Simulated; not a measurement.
Data:

Nb₂Co₃Si:
```yaml
crystal:
  lattice:
    - [4.81780, 0.00000, 0.00000]
    - [-2.40890, 4.17233, 0.00000]
    - [0.00000, 0.00000, 7.50048]
  atoms:
    - { symbol: Nb, position: [0.66667, 0.33333, 0.93929] }
    - { symbol: Nb, position: [0.33333, 0.66667, 0.06071] }
    - { symbol: Nb, position: [0.33333, 0.66667, 0.43929] }
    - { symbol: Nb, position: [0.66667, 0.33333, 0.56071] }
    - { symbol: Co, position: [0.16960, 0.83040, 0.75000] }
    - { symbol: Co, position: [0.83040, 0.16960, 0.25000] }
    - { symbol: Co, position: [0.33920, 0.16960, 0.25000] }
    - { symbol: Co, position: [0.66080, 0.83040, 0.75000] }
    - { symbol: Co, position: [0.16960, 0.33920, 0.75000] }
    - { symbol: Co, position: [0.83040, 0.66080, 0.25000] }
    - { symbol: Si, position: [0.00000, 0.00000, 0.50000] }
    - { symbol: Si, position: [0.00000, 0.00000, 0.00000] }
```

This is the r²SCAN-relaxed structure.

Question: All from DFT-r²SCAN with PAW potentials, unless another level is named. Predict the electronic character.

Answer: metallic (no gap).

Question: And the formation energy from the elements (no fitted shifts)?

Answer: -354 meV/atom.

Question: Predict the density of states at the Fermi level.

Answer: 1.1 states/eV per atom (mean over ±0.08 eV).

Space group P6_3/mmc. The first step of the workflow began from a Materials Project structure, measured or hypothetical; the Crystallography Open Database copy checked does not list it. Whether it is the stable phase at ambient conditions was not checked. Symmetry was held in the r²SCAN relaxation; its stability against distortions is not shown here. The run is not spin-polarised. The references are the lowest solids computed at this level, not always the standard phases. Scalar-relativistic: spin–orbit coupling is off unless named, which matters more the heavier the elements.

Potentials: the later of the program's two PAW sets.
